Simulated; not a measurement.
According to the unnamed program at the r²SCAN level (PAW), MoP in the hexagonal phase (P-6m2; Mo on 1a, P on 1f) relaxes to a = 3.235 Å, c = 3.182 Å. P has 6 nearest neighbours from 2.45 Å (trigonal prismatic). Against the elements it lies at -0.71 eV/atom, with no fitted shifts.

Electronic character: metallic (no gap). Gap from r²SCAN with spin–orbit coupling: none (metallic).

The bulk modulus is 225 GPa. The relaxed-ion elastic constants in GPa are C11 = 363, C12 = 124, C13 = 152, C33 = 512, C44 = 176. The elastic constants imply a Debye temperature near 605 K. The highest mode at Γ lies at 50.5 meV. Bader charges are Mo +0.80, P -0.80 e.

The r²SCAN relaxation kept the symmetry of its start; of distortions, only those at the zone centre were tested. No spin polarisation was allowed. As this level gives no gap, shear constants depend on the k-mesh and smearing (Fermi–Dirac, 0.1 eV here). The references are the lowest solids computed at this level, not always the standard phases. Scalar-relativistic: spin–orbit coupling is off unless named, which matters more the heavier the elements.

Potentials: the later of the program's two PAW sets.
